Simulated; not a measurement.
# Two runs on TlSn

The geometry is COD entry 1539744, unchecked; take it as a test cell. The listed cell was then made from it by scaling, straining or moving an atom.

First run: DFT, PBE, all-electron LAPW, scalar-relativistic.

Command: `dft run input.yaml --threads 1 --pin off --max-ram 2048MiB --backend cpu --events-out ev --progress --plain --runs-dir out` The run took 2.1 min on 1 thread of Arm Neoverse V1 (shared host).

```yaml
crystal:
  lattice:
    - [3.578214946, 0.0, 0.0]
    - [0.0, 3.578214946, 0.0]
    - [0.0, 0.0, 4.3308050592]
  atoms:
    - { symbol: Tl, position: [0.0, 0.0, 0.0] }
    - { symbol: Sn, position: [0.5, 0.5, 0.5] }
kpoints:
  mp_grid: { grid: [9, 9, 8] }
scf:
  occupations: { method: fermi_dirac, width: 0.05 }
hamiltonian:
  xc: pbe
  pseudopotentials: { kind: all_electron, lapw: { basis_error: 0.001 } }
output:
  forces: true
  stress: true
relax:
  f_tol: 0.005
  max_steps: 80
  cell: {}
```

Result: converged; relaxed volume 29.366 Å³/atom; 49 SCF iterations in all.

Spin–orbit coupling is left out, though it moves levels of the heavy atoms by tenths of an eV or more.

The input is then changed:

```diff
@@ -8,9 +8,10 @@
     - { symbol: Sn, position: [0.5, 0.5, 0.5] }
 kpoints:
-  mp_grid: { grid: [9, 9, 8] }
+  mp_grid: { grid: [9, 9, 8], shift: [0.5, 0.5, 0.5] }
 scf:
   occupations: { method: fermi_dirac, width: 0.05 }
+  lower_state_search: standard
 hamiltonian:
-  xc: pbe
+  xc: lda
   pseudopotentials: { kind: all_electron, lapw: { basis_error: 0.001 } }
 output:
```

Question: What does the second run give?

Answer: It converged; relaxed volume 26.495 Å³/atom; 31 SCF iterations in all.
